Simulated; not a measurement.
The relaxed structure here is a generated cell of TaAs: the first start was made by placing the elements on the sites of a structure type, and the end was not matched to a known phase here, so it may be hypothetical. Known forms of TaAs include space group No. 109.

One stationary structure of TaAs. Method: r2SCAN (plane waves to 500 eV, PAW, scalar-relativistic).

```cif
data_As4Ta4
_chemical_formula_sum 'Ta4 As4'
_space_group_name_H-M_alt 'P 1'
_space_group_IT_number 1
_cell_length_a 5.10524
_cell_length_b 5.10524
_cell_length_c 5.10524
_cell_angle_alpha 90.000
_cell_angle_beta 90.000
_cell_angle_gamma 90.000
loop_
_space_group_symop_operation_xyz
  'x, y, z'
loop_
_atom_site_label
_atom_site_type_symbol
_atom_site_fract_x
_atom_site_fract_y
_atom_site_fract_z
_atom_site_occupancy
Ta1 Ta 0.13835 0.13835 0.13835 1
Ta2 Ta 0.63835 0.36165 0.86165 1
Ta3 Ta 0.86165 0.63835 0.36165 1
Ta4 Ta 0.36165 0.86165 0.63835 1
As1 As 0.84460 0.84460 0.84460 1
As2 As 0.34460 0.65540 0.15540 1
As3 As 0.15540 0.34460 0.65540 1
As4 As 0.65540 0.15540 0.34460 1
```

Problem. Determine the symmetry and give the standard cell with its independent sites.

Solution. Space group P2₁3 (No. 198); a = b = c = 5.1052 Å, α = β = γ = 90.00°

```tsv
atom	site	symmetry	x	y	z
Ta	4a	.3.	0.1383	0.1383	0.1383
As	4a	.3.	0.8446	0.8446	0.8446
```

This is the AFLOW prototype AB_cP8_198_a_a (B20, as in FeSi).

Problem. Give the shortest distances between elements (the closest pairs, up to four, under 3.6 Å).

Solution. As–Ta 2.60 Å; Ta–Ta 3.13 Å; As–As 3.16 Å.

| Item | Result |
|---|---|
| Volume per atom | 16.63 Å³ |
| Density | 12.77 g/cm³ |
| Band gap | no gap (metallic) |
| Density of states at the Fermi level | about 0.61 states/eV/atom (0.05 eV Fermi–Dirac broadening, 9×9×9 k-mesh) |

The calculation was run without spin polarisation, so magnetic order was not tested.

The run could not lose the symmetry of its start; a randomly shaken copy of 8 atoms returns to this structure.
